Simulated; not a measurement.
**ThMg in the CuAu-type structure**

Computed with an electronic-structure code (plane waves, PAW, 420 eV cutoff): PBEsol, scalar-relativistic, no spin polarisation, Γ-centred 10×10×6 mesh, 0.05 eV Gaussian smearing. The datasets are the program's generated set soft_2.

```xyz
2
Lattice="3.3017 0.0000 0.0000 0.0000 3.3017 0.0000 0.0000 0.0000 5.0091" Properties=species:S:1:pos:R:3 pbc="T T T"
Th    0.0000    0.0000    0.0000
Mg    1.6508    1.6508    2.5045
```

The start was a prototype's sites filled with these elements, not a measured cell.

The cell above was scaled in volume, and shape and atoms were relaxed at each volume within its symmetry. Energies are counted from the cell above.

Cell and atoms are those of this level's equilibrium.

| V (Å³/atom) | ΔE (meV/atom) | P from the stress (GPa) |
| --- | --- | --- |
| 26.210 | 7.40 | 2.28 |
| 26.756 | 1.77 | 1.08 |
| 27.302 | 0.00 | 0.00 |
| 27.848 | 1.77 | -1.00 |
| 28.394 | 6.81 | -1.92 |

**Question.** Do the energies and the pressures agree? Compare −ΔE/ΔV between neighbouring points (1 meV/Å³ = 0.1602 GPa) with the mean of their pressures.

**Answer.** 
```json
{"interval (Å³/atom)": "26.21 to 26.76", "−ΔE/ΔV (GPa)": "1.7", "mean P (GPa)": "1.7"}
{"interval (Å³/atom)": "26.76 to 27.30", "−ΔE/ΔV (GPa)": "0.5", "mean P (GPa)": "0.5"}
{"interval (Å³/atom)": "27.30 to 27.85", "−ΔE/ΔV (GPa)": "-0.5", "mean P (GPa)": "-0.5"}
{"interval (Å³/atom)": "27.85 to 28.39", "−ΔE/ΔV (GPa)": "-1.5", "mean P (GPa)": "-1.5"}
```
They differ by 0.03 GPa at most.

**Question.** What do the two routes give for V0, B0 and B0′?

**Answer.** A third-order Birch–Murnaghan fit of the energies: V0 = 27.29 Å³/atom, B0 = 52 GPa, B0′ = 3.2. A polynomial of P in ln V, with B = −dP/d ln V at P = 0: V0 = 27.30 Å³/atom, B0 = 52 GPa, B0′ = 3.4.

B0·V0 = 52.0 GPa × 27.29 Å³ = 8.87 eV/atom sets the scale: near the minimum ΔE ≈ ½ B0 V0 x², with x = V/V0 − 1, and a pressure of 0.5 GPa squeezes the volume by about 1 %. At the ends of the curve: x = −4.0 % predicts 7.0 meV/atom and the run gives 7.4; x = +4.0 % predicts 7.2 meV/atom and the run gives 6.8. The lopsidedness is anharmonic: atoms resist being pushed together more than being pulled apart.

Spin–orbit coupling, which matters for such heavy elements, is left out. The run is a metal.

Wall-clock times with 2 atoms in the input, where recorded: PBEsol fixed-volume relaxation (4 runs), 4.2 to 5.1 s each; PBEsol single point, 5.3 s. They ran on 4 threads (processor not recorded). This isn't a like-for-like benchmark. The program was a development build.
